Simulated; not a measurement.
Input file for the program:

Input:
```yaml
crystal:
  lattice:
    - [0.0, 4.9573330724, 4.9573330724]
    - [4.9573330724, 0.0, 4.9573330724]
    - [4.9573330724, 4.9573330724, 0.0]
  atoms:
    - { symbol: Y, position: [0.625, 0.125, 0.625] }
    - { symbol: Y, position: [0.625, 0.625, 0.625] }
    - { symbol: Y, position: [0.125, 0.625, 0.625] }
    - { symbol: Y, position: [0.625, 0.625, 0.125] }
    - { symbol: Ge, position: [0.125, 0.125, 0.125] }
    - { symbol: Ge, position: [0.625, 0.125, 0.125] }
    - { symbol: Ge, position: [0.125, 0.125, 0.625] }
    - { symbol: Ge, position: [0.125, 0.625, 0.125] }
    - { symbol: O, position: [0.7985878262, 0.2014121738, 0.2014121738] }
    - { symbol: O, position: [0.4514121738, 0.0485878262, 0.4514121738] }
    - { symbol: O, position: [0.2014121738, 0.7985878262, 0.7985878262] }
    - { symbol: O, position: [0.0485878262, 0.4514121738, 0.0485878262] }
    - { symbol: O, position: [0.2014121738, 0.7985878262, 0.2014121738] }
    - { symbol: O, position: [0.4514121738, 0.4514121738, 0.0485878262] }
    - { symbol: O, position: [0.7985878262, 0.2014121738, 0.7985878262] }
    - { symbol: O, position: [0.0485878262, 0.0485878262, 0.4514121738] }
    - { symbol: O, position: [0.2014121738, 0.2014121738, 0.7985878262] }
    - { symbol: O, position: [0.0485878262, 0.4514121738, 0.4514121738] }
    - { symbol: O, position: [0.7985878262, 0.7985878262, 0.2014121738] }
    - { symbol: O, position: [0.4514121738, 0.0485878262, 0.0485878262] }
    - { symbol: O, position: [0.5, 0.5, 0.5] }
    - { symbol: O, position: [0.75, 0.75, 0.75] }
kpoints:
  mp_grid: { grid: [5, 5, 5] }
hamiltonian:
  xc: r2scan
  pseudopotentials: { kind: paw }
scf:
  occupations: { method: gaussian, width: 0.01 }
relax:
  f_tol: 0.01
  max_steps: 60
  cell: { stress_tol: 0.03 }
output: { eigenvalues: true }
```

Output (shortened):

```
Pseudopotential: Y, paw, valence charge 11
Pseudopotential: Ge, paw, valence charge 14
Pseudopotential: O, paw, valence charge 6
Functional definition: r2SCAN
Crystal: 22 atoms, lattice volume = 243.654 Å³
Basis set: ecut = 500 eV, 6183 PW (Γ), exchange–correlation on 216×216×216 points (64 copies of the dense FFT grid, shifted against one another)
Bands: 114, of which v1, the nominal top of the filled ones, is band 92 counted from 1 (91 counted from 0)
Symmetry: 48 space group operations
Space group: Fd-3m (ITA 227), of the structure as read, at distance tolerance 6.2e-5 Å
k-points: 10 of 125
SCF iter   1: F=—  HF=-40636.584178 eV  |F-HF|=—  |Δ(HF+E_count)|=         —  Δρ=9.88e-3  dr2=2.00e-1  dr2_τ=1.05e0  ethr=1.77e-3  ⟨swp⟩=6.1  Hψ=3977  notcnv=0  defer=63
preconditioner: auto → Resta (q_TF=auto, 2.604 Å⁻¹)
SCF iter   2: F=—  HF=-40637.161302 eV  |F-HF|=—  |Δ(HF+E_count)|=   5.77e-1  Δρ=5.69e-3  dr2=5.08e-2  dr2_τ=3.68e-3  ethr=1.09e-4  ⟨swp⟩=2.0  Hψ=2261  notcnv=0  defer=159
SCF iter   3: F=—  HF=-40637.157450 eV  |F-HF|=—  |Δ(HF+E_count)|=   3.85e-3  Δρ=1.68e-3  dr2=2.43e-3  dr2_τ=3.88e-4  ethr=2.76e-5  ⟨swp⟩=3.1  Hψ=1709  notcnv=0  defer=159
SCF iter   4: F=—  HF=-40637.157355 eV  |F-HF|=—  |Δ(HF+E_count)|=   9.42e-5  Δρ=5.00e-4  dr2=6.52e-4  dr2_τ=8.73e-5  ethr=1.32e-6  ⟨swp⟩=2.0  Hψ=1922  notcnv=0  defer=159
SCF iter   5: F=—  HF=-40637.157221 eV  |F-HF|=—  |Δ(HF+E_count)|=   1.34e-4  Δρ=1.48e-4  dr2=3.03e-5  dr2_τ=3.66e-6  ethr=3.54e-7  ⟨swp⟩=2.0  Hψ=1861  notcnv=0  defer=159
SCF iter   6: F=—  HF=-40637.157087 eV  |F-HF|=—  |Δ(HF+E_count)|=   1.35e-4  Δρ=2.27e-5  dr2=7.96e-7  dr2_τ=9.60e-8  ethr=1.65e-8  ⟨swp⟩=2.0  Hψ=1913  notcnv=0  defer=159
SCF iter   7: F=—  HF=-40637.157087 eV  |F-HF|=—  |Δ(HF+E_count)|=   3.21e-7  Δρ=1.40e-5  dr2=3.64e-7  dr2_τ=4.70e-8  ethr=5.43e-11  ⟨swp⟩=12.3  Hψ=5278  notcnv=0
SCF iter   8: F=-40637.157087 eV  HF=-40637.157087 eV  |F-HF|=8.22e-9  |Δ(HF+E_count)|=   5.73e-8  Δρ=2.96e-6  dr2=1.34e-8  dr2_τ=2.39e-9  ethr=5.43e-11  ⟨swp⟩=3.0  Hψ=3789  notcnv=0
SCF 1 converged in 8 iterations: F = -40637.157087 eV  dr2 = 1.34e-8
relax step   1: F+E_penalty+E_count = -40637.15708694 eV  Δ(F+E_penalty+E_count) = +0.000e0 eV  max|allowed force component| = 1.967e-3 eV/Å  Δτ_max = 0.0000 Å  P = +0.022 GPa  Ω = 243.654 Å³  (8 SCF iters, dr2 threshold 1.00e-7 eV, accepted)
Crystal: 22 atoms, lattice volume = 243.654 Å³
iter 1 solved again at ethr=1.50e-8 eV; its pass at ethr=3.10e-3 eV (dr2=2.76e-5 eV) is discarded
SCF iter   1: F=—  HF=-40637.157234 eV  |F-HF|=—  |Δ(HF+E_count)|=         —  Δρ=2.99e-6  dr2=1.44e-8  dr2_τ=2.38e-9  ethr=1.50e-8  ⟨swp⟩=4.3  Hψ=7999  notcnv=0
preconditioner: auto → Resta (q_TF=auto, 2.604 Å⁻¹)
SCF iter   2: F=—  HF=-40637.157087 eV  |F-HF|=—  |Δ(HF+E_count)|=   1.47e-4  Δρ=1.26e-6  dr2=2.22e-9  dr2_τ=4.71e-10  ethr=7.81e-12  ⟨swp⟩=2.6  Hψ=2086  notcnv=0
SCF iter   3: F=—  HF=-40637.157087 eV  |F-HF|=—  |Δ(HF+E_count)|=  9.24e-10  Δρ=6.37e-7  dr2=7.74e-10  dr2_τ=4.73e-11  ethr=1.21e-12  ⟨swp⟩=2.2  Hψ=2064  notcnv=0
SCF iter   4: F=—  HF=-40637.157087 eV  |F-HF|=—  |Δ(HF+E_count)|=  5.38e-10  Δρ=2.12e-7  dr2=8.31e-11  dr2_τ=1.30e-11  ethr=1.00e-12  ⟨swp⟩=2.9  Hψ=2107  notcnv=0
SCF iter   5: F=-40637.157087 eV  HF=-40637.157087 eV  |F-HF|=1.46e-11  |Δ(HF+E_count)|=    0.00e0  Δρ=5.66e-8  dr2=3.83e-12  dr2_τ=5.11e-13  ethr=1.00e-12  ⟨swp⟩=4.1  Hψ=3319  notcnv=0
SCF 2 converged in 5 iterations: F = -40637.157087 eV  dr2 = 3.83e-12
relax step   2: F+E_penalty+E_count = -40637.15708695 eV  Δ(F+E_penalty+E_count) = -7.320e-9 eV  max|allowed force component| = 1.947e-3 eV/Å  Δτ_max = 0.0000 Å  P = +0.023 GPa  Ω = 243.654 Å³  stress off target by 2.25e-2 GPa  SCF on the basis re-selected at …
basis re-selected at this cell: Δ(F+E_penalty+E_count) = -7.320e-9 eV, ΔP = +0.000 GPa vs the last step
the relaxation is at rest under the 48 symmetry operations that the run kept from its start: a minimum is not shown …
SCF converged after 5 iterations
Stability not checked: this state was not tested for a lower state beside it, because too few of the mixer's solves of this state at the end of the SCF gave a …
Free energy (F): -40637.157087 eV
Harris-Foulkes:  -40637.157087 eV  (|F-HF|=1.46e-11)
Internal energy: -40637.157087 eV  (E = F + TS)
E sigma→0 (E₀):  -40637.157087 eV
Fermi energy:    11.602090 eV
--- Per-component energies (eV) ---
  E_band       = -739.636256
  E_kinetic    = 4166.213959
  E_local      = -15555.094957  (includes V_loc(G=0)·N_el)
  E_nonlocal   = 2571.831508
  E_hartree    = 6325.689247
  E_xc         = -1988.870666
  E_vxc        = -2656.369440  (∫ρ·V_xc dr)
  E_paw        = -21778.021708  (= ΣΔE_a)
  E_vpaw       = -2075.313987  (= ΣTr[D̂ρ^β])
  E_aug_tail   = 0.013537  (compensation charges beyond the density's cutoff)
  E_vtau       = 157.704552  (kinetic-family band-sum trace: ∫τ·v_τ [+ j·A + Jᵃ·Aᵃ] dr)
  E_ewald      = -14373.511958
  E_core_change = -5.406050  (= ΣΔE_core)
  E_smearing   =  0.000000  (= −TS)
  E_closure    =  0.000000  (closes the sum)
  Σ components = -40637.157087   (vs F -40637.157087, Δ=0.00e0)
  [band-id]    e_kinetic+e_local+e_nonlocal+2·e_hartree+e_vxc+e_vpaw+e_augmentation_tail+e_vtau = -739.636333   (vs E_band -739.636256, Δ=-7.74e-5)
--- Forces (eV/Å), atoms counted from 1 ---
  atom   1  Y      0.00000000     0.00000000     0.00000000
  atom   2  Y      0.00000000     0.00000000     0.00000000
  atom   3  Y      0.00000000     0.00000000     0.00000000
  atom   4  Y      0.00000000     0.00000000     0.00000000
  atom   5  Ge     0.00000000     0.00000000     0.00000000
  atom   6  Ge     0.00000000     0.00000000     0.00000000
  atom   7  Ge     0.00000000     0.00000000     0.00000000
  atom   8  Ge     0.00000000     0.00000000     0.00000000
  atom   9  O     -0.00194743     0.00000000     0.00000000
  atom  10  O      0.00000000    -0.00194743     0.00000000
  atom  11  O      0.00194743     0.00000000     0.00000000
  atom  12  O      0.00000000     0.00194743     0.00000000
  atom  13  O      0.00000000    -0.00194743     0.00000000
  atom  14  O      0.00000000     0.00000000    -0.00194743
  atom  15  O      0.00000000     0.00194743     0.00000000
  atom  16  O      0.00000000     0.00000000     0.00194743
  atom  17  O      0.00000000     0.00000000    -0.00194743
  atom  18  O     -0.00194743     0.00000000     0.00000000
  atom  19  O      0.00000000     0.00000000     0.00194743
  atom  20  O      0.00194743     0.00000000     0.00000000
  atom  21  O      0.00000000     0.00000000     0.00000000
  atom  22  O      0.00000000     0.00000000     0.00000000
  max |Σ_I F_I| component: 4.67e-18 eV/Å
--- Stress (GPa, compression-positive) ---
        0.022510       0.000000       0.000000
        0.000000       0.022510       0.000000
        0.000000       0.000000       0.022510
  P = ⅓ Tr σ = 0.0225 GPa (0.225 kbar)
--- Band table (eV; the first three rows and the last of 10) ---
  k-point 0: bands = ["-31.6127", "-31.5212", "-31.5212", "-31.5212", "-14.4314", "-14.4314", "-14.3687", "-14.3687", "-14.3687", "-14.1866", "-14.1866", "-14.1866", "-14.0875", "-14.0699", "-14.0699", "-14.0699", "-14.0603", "-14.0603", "-14.0603", …
  k-point 1: bands = ["-31.6064", "-31.5276", "-31.5212", "-31.5212", "-14.4236", "-14.4236", "-14.3663", "-14.3612", "-14.3612", "-14.2074", "-14.2074", "-14.1867", "-14.0865", "-14.0702", "-14.0694", "-14.0694", "-14.0619", "-14.0599", "-14.0599", …
  k-point 2: bands = ["-31.5931", "-31.5412", "-31.5212", "-31.5212", "-14.4145", "-14.4145", "-14.3624", "-14.3304", "-14.3304", "-14.2563", "-14.2563", "-14.1867", "-14.0844", "-14.0712", "-14.0686", "-14.0686", "-14.0643", "-14.0582", "-14.0582", …
  k-point 9: bands = ["-31.5786", "-31.5558", "-31.5212", "-31.5212", "-14.4041", "-14.3843", "-14.3770", "-14.3403", "-14.2935", "-14.2920", "-14.2427", "-14.2257", "-14.0813", "-14.0759", "-14.0675", "-14.0671", "-14.0623", "-14.0604", "-14.0567", …
--- Relaxed structure (1 steps of the walk, 1 accepted, 1 SCFs on fresh bases) ---
  F+E_penalty+E_count = -40637.15708695 eV   max|allowed force component| = 1.947e-3 eV/Å   (the final SCF, on the basis selected at the relaxed cell)
  cell:  # Å, volume = 243.6544 Å³
    - [0.0, 4.9573330724, 4.9573330724]
    - [4.9573330724, 0.0, 4.9573330724]
    - [4.9573330724, 4.9573330724, 0.0]
  atoms:
    - { symbol: Y, position: [0.625, 0.125, 0.625] }
    - { symbol: Y, position: [0.625, 0.625, 0.625] }
    - { symbol: Y, position: [0.125, 0.625, 0.625] }
    - { symbol: Y, position: [0.625, 0.625, 0.125] }
    - { symbol: Ge, position: [0.125, 0.125, 0.125] }
    - { symbol: Ge, position: [0.625, 0.125, 0.125] }
    - { symbol: Ge, position: [0.125, 0.125, 0.625] }
    - { symbol: Ge, position: [0.125, 0.625, 0.125] }
    - { symbol: O, position: [0.7985878262, 0.20141217379999998, 0.20141217379999998] }
    - { symbol: O, position: [0.45141217380000004, 0.04858782619999996, 0.4514121738000001] }
    - { symbol: O, position: [0.20141217379999998, 0.7985878262, 0.7985878261999999] }
    - { symbol: O, position: [0.04858782620000002, 0.4514121738, 0.04858782620000002] }
    - { symbol: O, position: [0.20141217379999998, 0.7985878262, 0.20141217379999998] }
    - { symbol: O, position: [0.45141217380000004, 0.45141217380000004, 0.04858782619999996] }
    - { symbol: O, position: [0.7985878262, 0.20141217379999998, 0.7985878261999999] }
    - { symbol: O, position: [0.0485878262, 0.0485878262, 0.4514121738] }
    - { symbol: O, position: [0.20141217379999998, 0.20141217379999998, 0.7985878262] }
    - { symbol: O, position: [0.04858782619999996, 0.45141217380000004, 0.4514121738000001] }
    - { symbol: O, position: [0.7985878262, 0.7985878262, 0.20141217379999998] }
    - { symbol: O, position: [0.4514121738, 0.04858782620000002, 0.04858782620000002] }
    - { symbol: O, position: [0.5, 0.5, 0.5] }
    - { symbol: O, position: [0.7499999999999999, 0.7499999999999999, 0.7499999999999999] }
```

Cost: about 70 core-seconds (a rough figure) on shared cores.

The workflow started from a Materials Project entry (that database holds measured and hypothetical structures alike); the Crystallography Open Database copy checked does not list it. COD files the formula under space group No. 92, 96. Whether it is the stable phase at ambient conditions was not checked. The cell was relaxed with r²SCAN under the symmetry of its start; whether a distortion lowers the energy is not shown. The run is not spin-polarised. Scalar-relativistic: spin–orbit coupling is off unless named, which matters more the heavier the elements.

Potentials: the later of the program's two PAW sets.

The program is a plane-wave DFT code.
